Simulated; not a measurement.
## ThS in the rocksalt structure

Method: PBEsol, scalar-relativistic; no spin polarisation; PAW, 420 eV, 10×10×10 k-mesh, Gaussian smearing of 0.05 eV. The datasets are the program's generated set soft_2.

```yaml
crystal:
  lattice:
    - [0.00000, 2.82570, 2.82570]
    - [2.82570, 0.00000, 2.82570]
    - [2.82570, 2.82570, 0.00000]
  atoms:
    - { symbol: Th, position: [0.50000, 0.50000, 0.50000] }
    - { symbol: S, position: [0.00000, 0.00000, 0.00000] }
```

The start was a prototype's sites filled with these elements; the Crystallography Open Database holds the compound in this structure.

Problem. Which orbitals carry the states at the Fermi level, and how many states are there?

Solution. Within 0.1 eV of it: Th 6d 56 %, Th 5f 39 % (shares among the projected shells). The density of states at the Fermi level is about 1.2 states/eV per cell, averaged over 0.3 eV.

Density of states (tetrahedra, averaged over 0.3 eV; states/eV per cell of 2 atoms; energy in eV from the Fermi level; projections on Löwdin-orthogonalised atomic orbitals, summed over sites):

```tsv
E	total	Th 5f	Th 6d	S 3p	Th 7s	Th 6p
-6.70	0.5	0.0	0.1	0.3	0.1	0.0
-6.40	1.2	0.0	0.3	0.7	0.2	0.0
-6.10	1.6	0.0	0.3	0.9	0.2	0.0
-5.80	1.5	0.1	0.3	0.9	0.1	0.0
-5.50	2.5	0.1	0.7	1.6	0.1	0.0
-5.20	2.3	0.1	0.6	1.5	0.0	0.1
-4.90	2.2	0.1	0.5	1.5	0.0	0.1
-4.60	2.5	0.1	0.5	1.7	0.0	0.1
-4.30	3.7	0.2	0.6	2.6	0.0	0.3
-4.00	1.7	0.1	0.2	1.2	0.0	0.2
-3.70	0.1	0.0	0.0	0.1	0.0	0.0
-3.40	0.0	0.0	0.0	0.0	0.0	0.0
-3.10	0.0	0.0	0.0	0.0	0.0	0.0
-2.80	0.1	0.0	0.1	0.0	0.0	0.0
-2.50	0.3	0.0	0.2	0.0	0.0	0.0
-2.20	0.4	0.0	0.3	0.0	0.0	0.0
-1.90	0.5	0.1	0.4	0.0	0.0	0.0
-1.60	0.6	0.1	0.4	0.0	0.0	0.0
-1.30	0.8	0.1	0.5	0.0	0.0	0.0
-1.00	1.1	0.3	0.7	0.1	0.0	0.0
-0.70	1.1	0.3	0.6	0.1	0.0	0.0
-0.40	1.0	0.3	0.6	0.0	0.0	0.0
-0.10	1.1	0.4	0.6	0.0	0.0	0.0
0.20	1.3	0.5	0.6	0.0	0.0	0.0
0.50	1.6	0.8	0.6	0.0	0.0	0.0
0.80	2.5	1.4	0.8	0.0	0.0	0.0
1.10	4.4	3.0	0.9	0.0	0.1	0.0
1.40	4.9	3.7	0.8	0.0	0.1	0.0
1.70	6.1	5.1	0.6	0.1	0.1	0.0
2.00	6.7	6.1	0.4	0.1	0.0	0.0
2.30	4.3	3.9	0.3	0.0	0.1	0.0
2.60	8.4	7.7	0.5	0.1	0.0	0.0
2.90	1.7	1.2	0.3	0.0	0.1	0.0
3.20	6.0	3.6	1.7	0.5	0.1	0.0
3.50	4.4	1.9	1.8	0.3	0.1	0.0
```

A formal count (Th⁴⁺, S²⁻) leaves 2 electrons a formula unit beyond the anions' closed shells. They go into the bands above the anion p states, which fits the metal found.

Scalar-relativistic only: spin–orbit splittings of the heavy atoms' levels are missing.

Time and hardware: a run of the PBEsol single point behind this (2 atoms in its input) took 4.1 s on 4 threads (processor not recorded). Command: `dft run input.yaml --threads 4 --pin off --max-ram 4096MiB --backend cpu --events-out ev --progress --plain --runs-dir out`. The program was a development build.
